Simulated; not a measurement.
CoPtO2:
```yaml
crystal:
  lattice:
    - [1.41062, 0.81442, 5.93433]
    - [-1.41062, 0.81442, 5.93433]
    - [0.00000, -1.62884, 5.93433]
  atoms:
    - { symbol: Co, position: [0.50000, 0.50000, 0.50000] }
    - { symbol: Pt, position: [0.00000, 0.00000, 0.00000] }
    - { symbol: O, position: [0.11234, 0.11234, 0.11234] }
    - { symbol: O, position: [0.88766, 0.88766, 0.88766] }
```

Relaxed with r²SCAN in a plane-wave PAW code. Indices refer to the conventional cell of R-3m, a = b = 2.821 Å, c = 17.803 Å, α = β = 90.00°, γ = 120.00°.

Q: Simulate the powder diffraction pattern (neutron, λ = 1.5401 Å; lines above 1 %) up to 2θ = 90°.

A: Simulated powder pattern, neutron, λ = 1.5401 Å (kinematic, ideal powder, no thermal factors, coherent scattering alone; the 30 strongest lines at most, above 1 %, up to 2θ = 90°):

| 2θ (°) | d (Å) | I/Imax (%) | hkl |
|---|---|---|---|
| 30.08 | 2.967 | 8.8 | (0006) |
| 37.10 | 2.421 | 100 | (1 0 -1 1) |
| 38.15 | 2.356 | 73 | (0 1 -1 2) |
| 44.94 | 2.015 | 3.7 | (0 1 -1 5) |
| 45.82 | 1.978 | 31 | (0009) |
| 51.83 | 1.762 | 21 | (1 0 -1 7) |
| 55.82 | 1.645 | 89 | (0 1 -1 8) |
| 62.54 | 1.484 | 1.6 | (0 0 0 12) |
| 64.71 | 1.439 | 65 | (1 0 -1 10) |
| 66.17 | 1.411 | 85 | (1 1 -2 0) |
| 69.60 | 1.349 | 9.4 | (0 1 -1 11) |
| 74.38 | 1.274 | 12 | (1 1 -2 6) |
| 78.37 | 1.219 | 31 | (0 2 -2 1) |
| 79.03 | 1.210 | 23 | (2 0 -2 2) |
| 80.27 | 1.195 | 2.0 | (1 0 -1 13) |
| 83.58 | 1.156 | 1.5 | (2 0 -2 5) |
| 84.21 | 1.149 | 79 | (1 1 -2 9) |
| 88.74 | 1.101 | 10 | (0 2 -2 7) |

The r²SCAN relaxation kept the symmetry of its start. The run is not spin-polarised. No Hubbard U is applied. Scalar-relativistic: spin–orbit coupling is off unless named, which matters more the heavier the elements.

Potentials: the later of the program's two PAW sets.
